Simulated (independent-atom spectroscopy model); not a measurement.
**Microprobe k-ratios of Li₂TiGeO₅**

Material: Li₂TiGeO₅, density 3.526 g/cm³ (from a DFT-relaxed cell). Simulated microprobe data: single-scattering Monte Carlo (8000 tracks, Dirac elastic cross sections, Joy-Luo stopping), k-ratios against notional pure-element standards, absorption on the way out, no fluorescence or Coster-Kronig feeding. H to Be give no line. Absorption of lines under 1 keV comes from tables that are poor there, so their k-ratios are uncertain by tens of per cent; lines near an edge of the matrix are ill-defined too.

Beam 25 keV at normal incidence, take-off angle 52.5°.

```csv
line,mass share (%),k-ratio,k / mass fraction,escaping fraction,mean depth (nm)
Ti Kα,22.3,0.203,0.91,0.92,1200
Ge Lα,33.9,0.188,0.56,0.34,1300
O Kα,37.3,0.0863,0.23,0.10,1400
```

Run: 0.93 s of CPU time on 1 thread of Intel(R) Xeon(R) Processor @ 2.60GHz (shared host), peak memory 0.87 GiB. The time includes the standards where they had not yet been cached.
